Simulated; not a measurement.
## Sc: stiffness from a series of strains

```xyz
2
Lattice="3.3088 0.0000 0.0000 -1.6544 2.8655 0.0000 0.0000 0.0000 5.2680" Properties=species:S:1:pos:R:3 pbc="T T T"
Sc    0.0000    1.9103    1.3170
Sc    1.6544    0.9552    3.9510
```

Atoms are numbered in the order listed.

The geometry is COD entry 9011704, unchecked; take it as a test cell.

These are results of DFT, LDA, all-electron LAPW, scalar-relativistic, not measurements.

The runs use a Γ-centred 13×13×7 k mesh, Fermi–Dirac smearing of 0.03 eV, basis error target 0.5 meV/atom, no spin polarisation.

The strain is applied along the Cartesian axes of the cell as listed (the other components stay zero). Fractional coordinates are held (clamped ions).

σ is the change of stress from the unstrained cell, whose pressure is -5.29 GPa (positive in compression); in σ tension is positive, so slopes are stress–strain coefficients at that pressure. In a metal the k mesh adds noise.

Only quantities that a quadratic follows smoothly over the whole series are listed; rougher ones are left out.

```tsv
εxx = εyy	σzz (GPa)	σxx (GPa)
-0.0200	-0.79	-2.48
-0.0100	-0.38	-1.19
0.0000	0.00	0.00
0.0200	0.75	2.05
```

Question: Fit the series and read off the stiffness at zero strain.

Answer: Least-squares fits y = p0 + p1 x + p2 x² to the rows give σzz (GPa): p1 = 38.4, p2 = -59; σxx (GPa): p1 = 113, p2 = -530. So C13 + C23 = 38 GPa and C11 + C12 = 113 GPa, for these axes.

Question: One run, at εxx = εyy = 0.0100, is withheld. Predict its row.

Answer: The fits give 0.38, 1.08; the run gave 0.38, 1.08.

Time and hardware: 5 timed runs behind this (inputs of 2 atoms) took 5.7 to 20 s of wall time each (median 6.5 s), on one thread of Arm Neoverse V1 or Intel Xeon 6975P-C (Granite Rapids). Launch command: `dft run input.yaml --threads 1 --pin off --max-ram 3072MiB --backend cpu --events-out ev --progress --plain --runs-dir out`. The hosts were shared, and the program was a development build.
